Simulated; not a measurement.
Mn₃ZnN:
```
CELL_PARAMETERS angstrom
      3.95153     0.00000     0.00000
      0.00000     3.95153     0.00000
      0.00000     0.00000     3.95153
ATOMIC_POSITIONS crystal
  Mn 0.50000 0.00000 0.50000
  Mn 0.00000 0.50000 0.50000
  Mn 0.50000 0.50000 0.00000
  Zn 0.00000 0.00000 0.00000
  N  0.50000 0.50000 0.50000
```
The run started spin-polarised and ended ferromagnetic.

Relaxed with r²SCAN. Special points in fractions of this cell's reciprocal vectors: Γ (0.000, 0.000, 0.000); X (0.000, 0.500, 0.000); M (0.500, 0.500, 0.000); R (0.500, 0.500, 0.500).

Problem. List the band energies nearest the Fermi level at these points for DFT-r²SCAN with PAW potentials.

Solution. In eV from the Fermi level; about four levels below and three above (degenerate sets whole), none deeper than 8.9 eV; points with the same levels are listed once.

```
k                                  below                above
---  -----------------------------------  -------------------
Γ ↑              -1.88 -1.83 -1.83 -1.83  0.95 2.80 2.80 2.80
X ↑              -2.19 -1.83 -1.51 -1.51  1.18 1.79 4.47 4.47
M ↑              -1.49 -1.17 -1.17 -0.72       3.20 3.64 3.64
R ↑  -1.95 -1.95 -1.95 -1.95 -1.95 -1.95       0.53 0.53 0.53
Γ ↓        -0.99 -0.99 -0.99 -0.97 -0.97       1.72 1.72 1.72
X ↓              -4.44 -1.38 -1.38 -0.72       0.17 1.05 1.28
M ↓              -5.66 -2.88 -2.88 -1.20  0.41 0.41 0.75 0.75
R ↓              -5.20 -2.20 -2.20 -2.20       0.26 0.26 0.26
```

Space group Pm-3m (anti-perovskite). The first step of the workflow began from a Materials Project structure, measured or hypothetical; the Crystallography Open Database files this formula in space group No. 221, but the cells were not matched. Whether it is the stable phase at ambient conditions was not checked. Symmetry was held in the r²SCAN relaxation; its stability against distortions is not shown here. Magnetic state: ferromagnetic, chosen from 4 collinear starts compared on coarse meshes (ties went to the first, and starts can fall back to one state), not a proven ground state. Other orbital occupations within this spin state were not tried. No Hubbard U is applied. For itinerant 3d metals, meta-GGAs of the SCAN family and hybrids are commonly reported to give too large moments.

Potentials: the later of the program's two PAW sets.
